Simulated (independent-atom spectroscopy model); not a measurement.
CdTeMoO₆: ion backscattering

Material: CdTeMoO₆, density 5.34 g/cm³ (from a DFT-relaxed cell). Calculated for a thin film: kinematic factor at the mean atomic weight, Rutherford cross section in the laboratory frame with L'Ecuyer screening, area = atoms × cross section. Energy loss, isotope splitting and nuclear resonances are left out, resolution is ideal, and atoms about as light as the ion give no peak.

Conditions: 3 MeV ⁷Li ions, scattering angle 120°.

```csv
energy (keV),assignment,relative intensity,kinematic factor,cross section (b/sr)
722,O,11.2,0.2407,0.115
2408,Mo,65.2,0.8027,4.01
2487,Cd,85.2,0.8290,5.24
2543,Te,100.0,0.8478,6.15
```
